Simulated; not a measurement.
The relaxed structure here is a generated cell of Ge: the first start was made by placing the elements on the sites of a structure type, and the end was not matched to a known phase here, so it may be hypothetical. Known forms of Ge include space group No. 227.

A relaxed structure of Ge. Space group I4/mmm (No. 139), AFLOW prototype A_tI2_139_a (A6, as in In). Method: PBE (plane waves to 420 eV, PAW, scalar-relativistic).

```cif
data_Ge2
_chemical_formula_sum 'Ge2'
_space_group_name_H-M_alt 'I4/mmm'
_space_group_IT_number 139
_space_group_name_Hall '-I 4 2'
_cell_length_a 3.22833
_cell_length_b 3.22833
_cell_length_c 3.71471
_cell_angle_alpha 90.000
_cell_angle_beta 90.000
_cell_angle_gamma 90.000
loop_
_atom_site_label
_atom_site_type_symbol
_atom_site_symmetry_multiplicity
_atom_site_Wyckoff_symbol
_atom_site_fract_x
_atom_site_fract_y
_atom_site_fract_z
_atom_site_occupancy
Ge1 Ge 2 a 0.00000 0.00000 0.00000 1
```
(The calculation used a cell of 1 atom; values per cell refer to that cell.)

For Ge, the volume per atom is 19.36 Å³ and the band gap comes out as zero (metallic). The density of states at the Fermi level comes out as about 0.45 states/eV/atom (0.05 eV Fermi–Dirac broadening, 20×20×20 k-mesh) and the shortest distances comes out as Ge–Ge 2.94 Å. The k-mesh comes out as 20×20×20.

No spin polarisation in the result.

The run could not lose the symmetry of its start, so the end can be a saddle point.
